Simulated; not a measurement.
The cell whose phonons are given is a generated cell of AlRh: the first start was made by placing the elements on the sites of a structure type, and the end was not matched to a known phase here, so it may be hypothetical.

Phonons of a relaxed structure of AlRh by density-functional perturbation theory (low response-accuracy setting, no LO–TO term) at Γ and zone-boundary points with q components 0 or ½ of the primitive reciprocal vectors. Computed with PBEsol (plane waves to 420 eV, PAW, scalar-relativistic). Γ-centred k-mesh 10×10×4, Fermi–Dirac smearing 0.05 eV. The values are rounded to 5 cm⁻¹; in metals and narrow-gap cells they move by 10 % and more with mesh and smearing.

```xyz
8
Lattice="4.0984 0.0000 0.0000 -2.0492 3.5493 0.0000 0.0000 0.0000 9.1453" Properties=species:S:1:pos:R:3 pbc="T T T"
Al     0.0000     0.0000     8.9044
Al     0.0000     0.0000     4.3317
Al     0.0000     2.3662     1.6288
Al     2.0492     1.1831     6.2015
Rh     0.0000     0.0000     2.0631
Rh     0.0000     0.0000     6.6358
Rh     0.0000     2.3662     4.5454
Rh     2.0492     1.1831     9.1180
```

Space group P6₃mc (No. 186).

```json
[
 {"q": "Γ", "wavenumbers (cm⁻¹; i marks imaginary)": "50i (×2), 0 (×3), 15 (×2), 40 (×2), 60 (×2), 135, 155, 240, 320 (×2), 325 (×2), 350 (×4), 465, 490"},
 {"q": "M (½, 0, 0)", "wavenumbers (cm⁻¹; i marks imaginary)": "80i, 70i, 60i, 25, 30 (×2), 45, 65, 70, 150, 155, 175, 185, 225, 305, 310, 315 (×2), 335 (×2), 340, 350, 470, 490"},
 {"q": "A (0, 0, ½)", "wavenumbers (cm⁻¹; i marks imaginary)": "40i (×4), 25 (×2), 50 (×4), 135 (×2), 175 (×2), 320 (×4), 350 (×4), 480 (×2)"},
 {"q": "L (½, 0, ½)", "wavenumbers (cm⁻¹; i marks imaginary)": "75i (×2), 45i (×2), 25 (×2), 70 (×2), 150 (×2), 160 (×2), 180 (×2), 305 (×2), 315 (×2), 335 (×2), 345 (×2), 480 (×2)"}
]
```

What do these wavenumbers say about the structure?

It is dynamically unstable: imaginary modes at Γ (50i cm⁻¹), M (½, 0, 0) (80i cm⁻¹), A (0, 0, ½) (40i cm⁻¹), L (½, 0, ½) (75i cm⁻¹).

The atoms are displaced along the most unstable mode at M (½, 0, 0) (largest move 0.15 Å) and cell and atoms are relaxed. What results?

The pattern moves Al by 1.00, Rh by 0.80 (largest amplitude of each element, relative to the largest of all) and lowers the symmetry to Pna2₁ (No. 33) in a cell of 16 atoms. On relaxation it does not go back: it reaches Pna2₁ (No. 33), 0.48 eV/atom below the parent; volume -17.2 %.

Space group Pna2₁ (No. 33); a = 4.745 Å, b = 5.159 Å, c = 8.994 Å, α = β = γ = 90.00°

| atom | site | symmetry | x | y | z |
|---|---|---|---|---|---|
| Al | 4a | 1 | 0.1799 | 0.1046 | 0.4719 |
| Al | 4a | 1 | 0.0641 | 0.3965 | 0.2158 |
| Rh | 4a | 1 | 0.0618 | 0.9059 | 0.2212 |
| Rh | 4a | 1 | 0.1752 | 0.5958 | 0.4655 |

No spin polarisation in the result.
